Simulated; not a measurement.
CHCl3 on a (100) slab of Al (Fm-3m (No. 225)), 4 planes, outer planes Al (top) and Al (bottom), 1 a cell of 31.7 Å², relaxed and still whole (its atoms last):

```
CELL_PARAMETERS angstrom
5.63242 0.00000 0.00000
0.00000 5.63242 0.00000
0.00000 0.00000 26.72169
ATOMIC_POSITIONS crystal
Al 0.25000 0.25000 0.29938
Al 0.25000 0.75000 0.29938
Al 0.75000 0.25000 0.29938
Al 0.75000 0.75000 0.29938
Al 0.50000 0.50000 0.37390
Al 0.50000 0.00000 0.37390
Al 0.00000 0.50000 0.37390
Al 0.00000 0.00000 0.37390
Al 0.75029 0.75001 0.44601
Al 0.75088 0.25097 0.44604
Al 0.25042 0.75035 0.44591
Al 0.25000 0.25037 0.44600
Al 0.00082 0.00095 0.52312
Al 0.00030 0.50002 0.52261
Al 0.49923 0.99956 0.52285
Al 0.50111 0.50115 0.52310
Cl 0.46806 0.31897 0.65625
C 0.77878 0.26979 0.65406
Cl 0.92314 0.41355 0.70460
Cl 0.84585 0.96152 0.65361
H 0.84530 0.34529 0.61877
```

These are results of DFT PBE+D3(BJ), scalar-relativistic, plane waves, PAW, not measurements. Cutoff 420 eV; k points 4×4×1 on the computed 21-atom cell (Γ-centred); Gaussian smearing, width 0.10 eV; no spin polarisation. A dipole correction removes the field between periodic images along c.

It binds with 0.42 eV a molecule against the clean slab and the free molecule (no zero-point or thermal terms); its shortest contact is H–Al 2.85 Å. Take first-order desorption with no barrier to adsorption, no reaction on the face and an assumed prefactor of 10^13 s⁻¹.

(1) How long does a molecule stay at 300 K?

(2) Where does its peak lie in a desorption experiment heated at 1 K/s?

(3) Is this physisorption or chemisorption?

Spin polarisation was left out, and a magnetic state may lie lower.

Answers

(1) τ = ν⁻¹·exp(E/k_BT) with k_BT = 0.0259 eV: E/k_BT = 16.2, so τ ≈ 1×10^-6 s. At about one hit a site a second (10⁻⁶ mbar) the coverage is near τ × 1 s⁻¹, so a layer needs roughly 9×10^-1 mbar.

(2) The peak obeys E/(k_B·T_p²) = (ν/β)·exp(−E/k_BT_p). Solving gives T_p ≈ 155 K (E/k_BT_p = 31.5). An error of 0.1 eV in E moves it by about 37 K, and larger molecules have larger prefactors, which lowers it.

(3) The tightest contact, Cl–Al 3.60 Å, is 1.61 times the sum of covalent radii, and deformation and lateral interaction add up to -0.09 eV; about 0.01 e cross the plane between them. This is physisorption.

Wall times, where recorded: PBE+D3(BJ) cell relaxation, 2.6 s on 2 threads; PBE+D3(BJ) single point (3 runs, 5 to 21 atoms), 8.3 to 25 s each on 2 threads; PBE+D3(BJ) relaxation (5 runs, 5 to 21 atoms), 14 s to 20 min each on 2 to 4 threads. They ran on various Arm Neoverse and Intel Xeon processors. Launch command of the longest: `dft run input.yaml --threads 2 --pin off --max-ram 5120MiB --backend cpu --events-out ev --progress --plain --runs-dir out`. Each time covers all that its run computed. The hosts were shared, and the program was a development build.
